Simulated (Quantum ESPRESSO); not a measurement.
Electric field gradients in KH₃F₄ (changed cell)

```
CELL_PARAMETERS angstrom
      3.70161     2.13713     3.81593
     -3.70161     2.13713     3.81593
      0.00000    -4.27425     3.81593
ATOMIC_POSITIONS crystal
  K  0.00000 0.00000 0.00000
  K  0.50000 0.50000 0.50000
  H  0.44031 0.25000 0.05970
  H  0.55970 0.75000 0.94031
  H  0.05970 0.44031 0.25000
  H  0.94031 0.55970 0.75000
  H  0.25000 0.05970 0.44031
  H  0.75000 0.94031 0.55970
  F  0.75000 0.07880 0.42120
  F  0.25000 0.92120 0.57880
  F  0.42120 0.75000 0.07880
  F  0.57880 0.25000 0.92120
  F  0.07880 0.42120 0.75000
  F  0.92120 0.57880 0.25000
  F  0.25000 0.25000 0.25000
  F  0.75000 0.75000 0.75000
```
The cell was made here from a computed Materials Project entry: F9 and its equivalents moved by 0.04 Å along (-0.50, 0.87, 0.00), space group kept. The parent is KH3F4 in R-3c; whether this form has been observed was not checked. Stability against distortions was not tested.

Convention: |Vzz| is the largest principal value, η_Q = (Vxx − Vyy)/Vzz, |C_Q| = |eQVzz/h|. Cores are frozen. Against all-electron runs on small test molecules, this scheme's |Vzz| missed by +10 % on K, −3 to +1 % on H, −6 to +4 % (−29 % in KF) on F.

Quadrupole moments taken as inputs (sizes, barn, from the tables of PySCF and pymatgen): ³⁹K 0.0585, ²H 0.00286.

What do the calculations give at each independent site (field gradients by PBE PAW (JTH datasets; density from pw.x of a modified build of Quantum ESPRESSO, gradients reconstructed from it by a script), 30 Ha, k-mesh 4×4×4 through Γ)?


| site | site symmetry | Vzz (a.u.) | η_Q | ∣C_Q∣ (MHz) |
|---|---|---|---|---|
| K (atoms 1, 2) | -3 | 0.152 | 0.00 | 2.09 (³⁹K) |
| H (atoms 3, 4, 5, 6, 7, 8) | 2 | 0.179 | 0.01 | 0.12 (²H) |
| F1 (atoms 9, 10, 11, 12, 13, 14) | 2 | 1.941 | 0.05 | – |
| F2 (atoms 15, 16) | 32 | -0.803 | 0.00 | – |
